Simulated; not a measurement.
The relaxed structure here is a generated cell of Pt: the first start was made by placing the elements on the sites of a structure type, and the end was not matched to a known phase here, so it may be hypothetical. Known forms of Pt include space group No. 225.

The end point of a relaxation of Pt. Space group I4/mmm (No. 139), AFLOW prototype A_tI2_139_a (A_a). The numbers are results of PBEsol (plane waves to 420 eV, PAW, scalar-relativistic), not measurements.

```cif
data_Pt
_chemical_formula_sum 'Pt1'
_space_group_name_H-M_alt 'P 1'
_space_group_IT_number 1
_cell_length_a 2.72922
_cell_length_b 2.72922
_cell_length_c 2.72922
_cell_angle_alpha 104.211
_cell_angle_beta 104.211
_cell_angle_gamma 120.598
loop_
_space_group_symop_operation_xyz
  'x, y, z'
loop_
_atom_site_label
_atom_site_type_symbol
_atom_site_fract_x
_atom_site_fract_y
_atom_site_fract_z
_atom_site_occupancy
Pt1 Pt 0.00000 0.00000 0.00000 1
```

For Pt, the volume per atom is 15.20 Å³ and the density is 21.31 g/cm³. The band gap comes out as no gap (metallic) and the density of states at the Fermi level is about 1.0 states/eV/atom (0.05 eV Fermi–Dirac broadening, 22×22×22 k-mesh). The shortest distances is Pt–Pt 2.70 Å and the k-mesh is 22×22×22.

No spin polarisation in the result.

The run could not lose the symmetry of its start, so the end can be a saddle point.

It was reached from a disturbed copy of a Im-3m (No. 229) cell (bcc (W type)), against which it lies -0.10 eV/atom.
